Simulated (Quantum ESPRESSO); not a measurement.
# Quadrupole interaction in MgBr$_{2}$ (changed cell)

```xyz
3
Lattice="3.8768 0.0000 0.0000 -1.9384 3.3574 0.0000 0.0000 0.0000 6.3379" Properties=species:S:1:pos:R:3 pbc="T T T"
Mg     0.0000     0.0000     0.0000
Br     0.0000     2.2382     1.4963
Br     1.9384     1.1191     4.8416
```
The cell was made here from a computed Materials Project entry: strained by -1 % along the unique axis and by +0.5 % across it, atoms relaxed (PBE without dispersion, pw.x of a modified build of Quantum ESPRESSO, symmetry kept). The parent is MgBr2 in P-3m1; whether this form has been observed was not checked. Stability against distortions was not tested. The layers lie 3.3 Å apart; this gap hangs on dispersion, and neither it nor the stacking was checked against the measured crystal.

Computed: field gradients by PBE PAW (JTH datasets; density from pw.x of Quantum ESPRESSO, gradients reconstructed from it by a script), 20 Ha, k-mesh 7×7×4 through Γ.

```tsv
site	site symmetry	Vzz (a.u.)	η_Q	∣C_Q∣ (MHz)
Mg (atom 1)	-3m	0.021	0.00	0.98 (²⁵Mg)
Br (atoms 2, 3)	3m	-0.425	0.00	31.2 (⁷⁹Br)
```

Quadrupole moments taken as inputs (sizes, barn, from the tables of PySCF and pymatgen): ²⁵Mg 0.199, ⁷⁹Br 0.313.

Convention: |Vzz| is the largest principal value, η_Q = (Vxx − Vyy)/Vzz, |C_Q| = |eQVzz/h|. Cores are frozen. Against all-electron runs on small test molecules, this scheme's |Vzz| missed by −5 % on Br. Mg had no test against all-electron runs.
